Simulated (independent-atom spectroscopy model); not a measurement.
**Angle-resolved photoemission from 4 nm TaN on Si**

Model calculation of the angle-resolved photoelectron peak ratio of a uniform film on a substrate, with effective attenuation lengths from TPP-2M inelastic mean free paths (nominal band gaps) corrected for elastic scattering by the single-scattering albedo, Dirac-Hartree-Slater cross sections, magic-angle geometry in the dipole approximation. Angles are from the surface normal. Film TaN (13.47 g/cm³) on Si (2.33 g/cm³), photon energy 1486.7 eV, peaks Ta 4d5/2 (film) and Si 2s (substrate).

Attenuation lengths: 1.42 nm for the film peak in the film, 1.49 nm for the substrate peak in the film and 2.75 nm in the substrate.

The ratio is R = R∞·[1 − exp(−d/(L_f cos θ))]/exp(−d/(L_s cos θ)), with L_f and L_s the first two lengths and R∞ = 4.149 the ratio of the bulk signals, which holds the third.

| emission angle (°) | film/substrate ratio |
| --- | --- |
| 0 | 57.5 |
| 10 | 60.1 |
| 20 | 69.1 |
| 30 | 89.2 |
| 40 | 136 |
| 45 | 183 |
| 50 | 270 |
